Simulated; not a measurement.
**Data sheet: Ti2BiN (DFT)**

Ti₂BiN:
Space group P6₃/mmc (No. 194); a = b = 3.304 Å, c = 13.230 Å, α = β = 90.00°, γ = 120.00°

```tsv
atom	site	symmetry	x	y	z
Ti	4f	3m.	0.6667	0.3333	0.0727
Bi	2c	-6m2	0.3333	0.6667	0.2500
N	2a	-3m.	0.0000	0.0000	0.0000
```

Space group P6_3/mmc (No. 194); conventional cell a = b = 3.3043 Å, c = 13.2298 Å, α = β = 90.00°, γ = 120.00°.

Method: the unnamed program at the PBE level (PAW). Geometry: relaxed at this level of theory. Other levels are named where they apply.

Cell and energy:

| Item | Result |
|---|---|
| Volume per atom | 15.64 Å³ |
| Density | 8.46 g/cm³ |
| Formation energy from the elements (no fitted shifts) | -0.88 eV/atom |

Electronic structure:

| Quantity | Result |
|---|---|
| Electronic character | metallic (no gap) |
| Density of states at the Fermi level | 0.50 states/eV per atom (mean over ±0.08 eV) |
| Gap with spin–orbit coupling | none (metallic) |

Magnetism:

| Item | Result |
|---|---|
| Magnetic order | non-magnetic (starting moments vanished) |

Mechanics:

| Item | Result |
|---|---|
| Bulk modulus (Birch–Murnaghan fit) | 116 GPa |
| Pressure derivative B′ | 5.8 |

The start of the workflow was typed in or built on a structure type; neither database checked (COD, Materials Project) lists it. Its standing as an ambient phase is unchecked. The cell was relaxed with PBE under the symmetry of its start; whether a distortion lowers the energy is not shown. The workflow began spin-polarised and lost its moments. The references are the lowest solids computed at this level, not always the standard phases (solids in place of the gases). Spin–orbit coupling is left out wherever it is not named.

Potentials: the later of the program's two PAW sets.
